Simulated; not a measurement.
Given:

Bi$_{2}$EuSe$_{3}$:
```
CELL_PARAMETERS angstrom
      4.60288     0.00000     0.00000
     -2.30144     3.98621     0.00000
      0.00000     0.00000     9.04343
ATOMIC_POSITIONS crystal
  Se 0.33333 0.66667 0.66984
  Bi 0.66667 0.33333 0.84408
  Se 0.00000 0.00000 0.00000
  Bi 0.33333 0.66667 0.15592
  Se 0.66667 0.33333 0.33016
  Eu 0.00000 0.00000 0.50000
```
The run is spin-polarised.

This is the PBE+D3(BJ)-relaxed structure.

Task: All from the unnamed program at the PBE+D3(BJ) level (PAW), unless another level is named. Give the Bader charges.

Result: Se -1.05 to -0.72, Bi +0.69, Eu +1.44 e.

Space group P-3m1. A made-up cell: Bi$_{2}$Se$_{3}$ stacked with one layer a period and intercalated with one Eu a cell; neither database checked (COD, Materials Project) lists it. Whether it is the stable phase at ambient conditions was not checked. The cell was relaxed with PBE+D3(BJ) under the symmetry of its start; its stability against distortions is not shown here. The results are for the ferromagnetic state. It isn't the lowest found: of 4 collinear orders compared on coarse meshes, two antiferromagnetic ones in doubled cells came out slightly lower in energy. Caveat: open 4f shells can settle in a state that is not the lowest. No Hubbard U is applied. Spin–orbit coupling is left out wherever it is not named.

Potentials: the later of the program's two PAW sets.
